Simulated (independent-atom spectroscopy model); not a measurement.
# X-ray reflectivity of Be / GaN

Model calculation of the specular X-ray reflectivity by Parratt recursion with Névot-Croce roughness and Henke factors; no beam divergence or background; θ is the grazing angle of incidence, not 2θ. Photon energy 8047.8 eV; layers from the top.

| layer | density (g/cm³) | thickness (nm) | roughness of its top (nm) |
| --- | --- | --- | --- |
| Be | 1.85 | 5.81 | 0.22 |
| GaN | 6.15 | substrate | 0.42 |

(θ (°), log₁₀ R): (0.100, 0.00), (0.150, 0.00), (0.200, -0.01), (0.250, -0.01), (0.300, -0.04), (0.350, -0.65), (0.400, -1.46), (0.450, -1.92), (0.500, -2.15), (0.550, -2.25), (0.600, -2.31), (0.650, -2.38), (0.700, -2.46), (0.750, -2.57), (0.800, -2.69), (0.850, -2.84), (0.900, -3.02), (0.950, -3.24), (1.000, -3.49), (1.050, -3.78), (1.100, -4.11), (1.150, -4.38), (1.200, -4.40), (1.250, -4.26), (1.300, -4.13), (1.350, -4.05), (1.400, -4.01), (1.450, -4.01), (1.500, -4.04), (1.550, -4.11), (1.600, -4.21), (1.650, -4.35), (1.700, -4.54), (1.750, -4.77), (1.800, -5.09), (1.850, -5.52), (1.900, -6.01), (1.950, -5.93), (2.000, -5.56), (2.050, -5.31)

The reflectivity stays below one half from 0.35° on. Away from its ends the grid shows 2 minima deeper than 0.02 in log₁₀ R, and log₁₀ R is -5.3 at 2.05°.
